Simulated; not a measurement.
## Is this Ga2O stable against decomposition?

The calculation used DFT PBE, scalar-relativistic, plane waves, PAW. All cells share a 420 eV cutoff and Γ-centred k meshes spaced at most about 0.3 Å⁻¹ (about 0.25 or finer for metals, 2π included). No spin polarisation.

Energies over the elements count from the elements' standard structures at the same level (O₂ as a molecule), with no fitted energy shifts.

Temperature and zero-point effects are left out. No dispersion correction is applied, so the spacing and binding between layers, chains or molecules are poorly described (Ga2O Fmmm).

The competitors are the elements and 2 reference phases of this chemical system (from databases or known types: Ga2O, Ga2O3), relaxed at the same level; other known phases may be missing.

The candidate was reached from: CdHg2 type (Fmmm).

```
Ga O
1.0
     0.00000    2.72024    6.48128
     1.43879    0.00000    6.48128
     1.43879    2.72024    0.00000
Ga O
2 1
Direct
  0.38239 0.38239 0.61761
  0.61761 0.61761 0.38239
  0.00000 0.00000 0.00000
```

The lowest competing mixture at this composition:

| phase | space group | source | share of atoms | ΔE_f (eV/atom) |
| --- | --- | --- | --- | --- |
| Ga | - | element | 0.4444 | -0.0013 |
| Ga2O3 | C2/m (No. 12) | Materials Project | 0.5556 | -1.823 |

The lowest database cell of Ga (-0.0013) lies slightly below the reference, hence the non-zero entry.

Question: What are the hull's energy here, the candidate's formation energy and its margin?

Answer: The hull lies at -1.013 eV/atom, the weighted sum of the last column. The candidate has -0.614 eV/atom, which is 0.40 eV/atom above it. The candidate matches no cell in the subsets of the Crystallography Open Database and the Materials Project at hand. A phase this far over the hull is unlikely to be made.
